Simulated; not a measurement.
# CoLi7Nb7O24Ti, first-principles data

CoLi7Nb7O24Ti:
```yaml
crystal:
  lattice:
    - [-0.70424, -9.14004, 0.00000]
    - [-5.55002, 0.00000, 0.00000]
    - [-0.73288, -3.26705, -8.53980]
  atoms:
    - { symbol: Co, position: [0.60331, 0.42332, 0.60232] }
    - { symbol: Li, position: [0.60920, 0.94119, 0.11646] }
    - { symbol: Li, position: [0.11161, 0.94349, 0.61084] }
    - { symbol: Li, position: [0.11065, 0.43337, 0.10722] }
    - { symbol: Li, position: [0.85966, 0.43248, 0.86027] }
    - { symbol: Li, position: [0.85516, 0.94015, 0.36159] }
    - { symbol: Li, position: [0.36057, 0.94540, 0.85199] }
    - { symbol: Li, position: [0.36417, 0.42582, 0.36014] }
    - { symbol: Nb, position: [0.75178, 0.99556, 0.75140] }
    - { symbol: Nb, position: [0.75062, 0.50071, 0.25049] }
    - { symbol: Nb, position: [0.24931, 0.50650, 0.74689] }
    - { symbol: Nb, position: [0.25487, 0.99555, 0.24955] }
    - { symbol: Nb, position: [0.50121, 0.49694, 0.00270] }
    - { symbol: Nb, position: [0.00194, 0.00112, 0.00196] }
    - { symbol: Nb, position: [0.00254, 0.50105, 0.49694] }
    - { symbol: O, position: [0.69700, 0.72247, 0.88845] }
    - { symbol: O, position: [0.69479, 0.22534, 0.39088] }
    - { symbol: O, position: [0.19422, 0.23166, 0.88937] }
    - { symbol: O, position: [0.19486, 0.72094, 0.38861] }
    - { symbol: O, position: [0.57098, 0.05392, 0.69521] }
    - { symbol: O, position: [0.57049, 0.54587, 0.19408] }
    - { symbol: O, position: [0.06827, 0.54346, 0.69491] }
    - { symbol: O, position: [0.07251, 0.04625, 0.19401] }
    - { symbol: O, position: [0.94411, 0.05046, 0.82113] }
    - { symbol: O, position: [0.94526, 0.54768, 0.31889] }
    - { symbol: O, position: [0.45161, 0.54099, 0.81656] }
    - { symbol: O, position: [0.44126, 0.04143, 0.32372] }
    - { symbol: O, position: [0.88958, 0.85242, 0.57048] }
    - { symbol: O, position: [0.88852, 0.35181, 0.07149] }
    - { symbol: O, position: [0.39137, 0.34904, 0.57004] }
    - { symbol: O, position: [0.38974, 0.84904, 0.06845] }
    - { symbol: O, position: [0.64001, 0.22432, 0.94722] }
    - { symbol: O, position: [0.63359, 0.71895, 0.45043] }
    - { symbol: O, position: [0.14043, 0.72755, 0.94430] }
    - { symbol: O, position: [0.13626, 0.22385, 0.44655] }
    - { symbol: O, position: [0.81509, 0.35678, 0.63593] }
    - { symbol: O, position: [0.82056, 0.85299, 0.14086] }
    - { symbol: O, position: [0.32033, 0.84826, 0.64033] }
    - { symbol: O, position: [0.32074, 0.34941, 0.13937] }
    - { symbol: Ti, position: [0.49381, 0.99049, 0.49998] }
```
The run is spin-polarised; directions of the spins, atom by atom: ↑ 0 0 0 0 0 0 0 0 0 0 0 0 0 0 0 0 0 0 0 0 0 0 0 0 0 0 0 0 0 0 0 0 0 0 0 0 0 0 0.

Space group P1 (No. 1); conventional cell a = 5.550 Å, b = 9.167 Å, c = 9.173 Å, α = 68.82°, β = 85.42°, γ = 85.59°.

Method: the unnamed program at the PBE level (PAW). The cell and atoms are relaxed at this level. Other levels are named where they apply.

**Cell and energy**

Volume per atom: 10.83 Å³
Density: 4.56 g/cm³
Formation energy from the elements (no fitted shifts): -2.49 eV/atom

**Electronic structure**

Band gap: 0.59 eV (smallest direct gap 0.59 eV)
Valence-band maximum: off the standard path, at k = (0.375, 0.083, -0.188) in fractions of the reciprocal vectors
Conduction-band minimum: at X (k = 0.500, 0.000, 0.000 in fractions of the reciprocal vectors)

**Magnetism**

Magnetic order: ferromagnetic
Net moment: 0.07 μB per atom

**Charges**

- Bader charges = Co +1.30, Li +0.90, Nb +2.73 to +2.75, O -1.23 to -1.19, Ti +2.23 e

The start of the workflow was typed in or built on a structure type; neither database checked (COD, Materials Project) lists it. Its standing as an ambient phase is unchecked. The cell was relaxed with PBE; its stability against distortions is not shown here. Spin order of the final state: ferromagnetic, the only order run, not a proven ground state. No Hubbard U is applied. The references are the lowest solids computed at this level, not always the standard phases (solids in place of the gases). Spin–orbit coupling is left out wherever it is not named.

Potentials: the later of the program's two PAW sets.
